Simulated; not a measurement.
NaCl (CsCl type, Pm-3m) at seven volumes, PBEsol in a plane-wave PAW code, scaled uniformly. One row is withheld.

```json
[
 {"V (Å³/atom)": "18.634", "P (GPa)": "3.37", "gap on the k-mesh (eV)": "4.34"},
 {"V (Å³/atom)": "19.249", "P (GPa)": "2.05", "gap on the k-mesh (eV)": "4.22"},
 {"V (Å³/atom)": "19.863", "P (GPa)": "?", "gap on the k-mesh (eV)": "?"},
 {"V (Å³/atom)": "20.477", "P (GPa)": "0.00", "gap on the k-mesh (eV)": "4.00"},
 {"V (Å³/atom)": "21.092", "P (GPa)": "-0.79", "gap on the k-mesh (eV)": "3.90"},
 {"V (Å³/atom)": "21.706", "P (GPa)": "-1.46", "gap on the k-mesh (eV)": "3.81"},
 {"V (Å³/atom)": "22.320", "P (GPa)": "-2.02", "gap on the k-mesh (eV)": "3.72"}
]
```

Problem. Fit the shown pressures and predict the withheld one.

Solution. P = (3/2)B₀(x^(7/2) − x^(5/2))[1 + (3/4)(B′ − 4)(x − 1)] with x = (V₀/V)^(2/3). Least squares on the six rows gives V₀ = 20.478 Å³/atom, B₀ = 28.7 GPa, B′ = 4.66. At V = 19.863, x = 1.0205 and P = 0.94 GPa. The run itself gave 0.94 GPa.

Problem. Do the same for the gap.

Solution. A parabola in y = ln(V/V₀) gives E_g = 4.00 + (-3.4)y + (2)y² eV; at y = -0.0305 that is 4.11 eV. The run gave 4.10 eV.

This is a known high-pressure phase of the composition, computed here at low pressures (-2.02 to 3.37 GPa) and zero temperature. Symmetry was held in the PBEsol relaxation. At this level the phase is dynamically unstable (imaginary phonons).

Potentials: the later of the program's two PAW sets.
